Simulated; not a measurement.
An input:

Input:
```yaml
crystal:
  lattice:
    - [-2.4292532614, 2.4292532614, 2.4292532614]
    - [2.4292532614, -2.4292532614, 2.4292532614]
    - [2.4292532614, 2.4292532614, -2.4292532614]
  atoms:
    - { symbol: C, position: [0.3254702757, 0.3254702757, 0.3254702757] }
    - { symbol: C, position: [0.0, 0.0, 0.6745297243] }
    - { symbol: C, position: [0.0, 0.6745297243, 0.0] }
    - { symbol: C, position: [0.6745297243, 0.0, 0.0] }
    - { symbol: C, position: [0.0, 0.0, 0.3254702757] }
    - { symbol: C, position: [0.6745297243, 0.6745297243, 0.6745297243] }
    - { symbol: C, position: [0.0, 0.3254702757, 0.0] }
    - { symbol: C, position: [0.3254702757, 0.0, 0.0] }
kpoints:
  mp_grid: { grid: [8, 8, 8] }
hamiltonian:
  xc: r2scan
  pseudopotentials: { paw: { folder: ./paw }, kind: paw }
scf:
  occupations: { method: gaussian, width: 0.01 }
relax:
  f_tol: 0.002
  max_steps: 60
  cell: { stress_tol: 0.03 }
output: { eigenvalues: true }
```

### Question
How many symmetry operations and irreducible k-points will the run report?

### Answer
48 operations, 29 of 512 k-points.

### Question
With a cutoff of 500 eV, how many plane waves at Γ?

### Answer
1481.

It took about 19 core-seconds (a rough figure) on shared server cores.

Space group Im-3m. The start of the workflow was typed in or built on a structure type; neither database checked (COD, Materials Project) lists it. It is not the phase usual at ambient conditions (space group No. 194, 227). The cell was relaxed with r²SCAN under the symmetry of its start; its stability against distortions is not shown here.

Potentials: the earlier of the program's two PAW sets. The files were generated under PBE; for other functionals the program regenerates the frozen cores, and for LDA and PBEsol the local potential too.

The program is a plane-wave DFT code.
